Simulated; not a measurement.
The calculation used DFT PBE, scalar-relativistic, plane waves, PAW. All cells share a 420 eV cutoff and Γ-centred k meshes spaced at most about 0.3 Å⁻¹ (about 0.25 or finer for metals, 2π included). Spin is collinear.

Each guess is relaxed in cell and atoms at zero pressure, on a coarse mesh first where it starts far from rest and then on a converged one. The steps can't lower the symmetry of the start, but it can rise. Energies are static (0 K, no zero-point motion).

Two unrelaxed guesses for GdGaH:

Guess 1. (collinear spin from parallel moments)

```
CELL_PARAMETERS angstrom
3.77516 0.00000 0.00000
0.00000 3.77516 0.00000
0.00000 0.00000 4.46845
ATOMIC_POSITIONS crystal
Gd 0.50000 0.50000 0.00000
Ga 0.50000 0.50000 0.50000
H 0.00000 0.00000 0.00000
```

Guess 2. (collinear spin from parallel moments)

```
CELL_PARAMETERS angstrom
3.83335 0.00000 0.00000
0.00000 3.83335 0.00000
0.00000 0.00000 7.24016
ATOMIC_POSITIONS crystal
Gd 0.00000 0.50000 0.35718
Gd 0.50000 0.00000 0.64282
Ga 0.50000 0.00000 0.21372
Ga 0.00000 0.50000 0.78628
H 0.00000 0.00000 0.00000
H 0.50000 0.50000 0.00000
```

Problem. Do they relax into the same structure? If not, which is lower?

Solution. No. Guess 2 ends lower, by 0.49 eV/atom. Guess 1: P4/mmm at 21.2 Å³/atom → P4/mmm at 20.7 Å³/atom; Guess 2: P4/nmm at 17.7 Å³/atom → P4/nmm at 17.3 Å³/atom. Counting H atoms around Ga and Gd (those within 1.25 times the shortest such distance or 1.15 times the sum of covalent radii; the shortest distance is added where it is long for a bond), the end of guess 1 has Gd 4, Ga 8 from 3.8 Å and the end of guess 2 has Gd 4, Ga 4 from 3.8 Å. End of guess 1. Conventional cell: a = 3.215 Å, c = 6.014 Å. Around Gd lie 4 H at 2.27 Å, 2 Ga at 3.01 Å and 4 Gd at 3.21 Å; Ga has 2 Gd at 3.01 Å and 4 Ga at 3.21 Å; H is surrounded by 4 Gd at 2.27 Å. End of guess 2. Conventional cell: a = 3.618 Å, c = 7.908 Å. Around Gd lie 4 H at 2.28 Å, 5 Ga at 3.15–3.24 Å and 8 Gd at 3.62–3.77 Å; around Ga lie 4 Ga at 2.81 Å and 5 Gd at 3.15–3.24 Å; H has 4 Gd at 2.28 Å and 4 H at 2.56 Å.

Ends held by symmetry can be saddle points. With hydrogen, zero-point motion can shift such differences by 10 meV/atom or more. The 4f shell of Gd is treated without a Hubbard U, which places its levels poorly. The magnetic state reached may not be the lowest. Some types were kept out of the candidates beforehand, so the set may lack a known form.
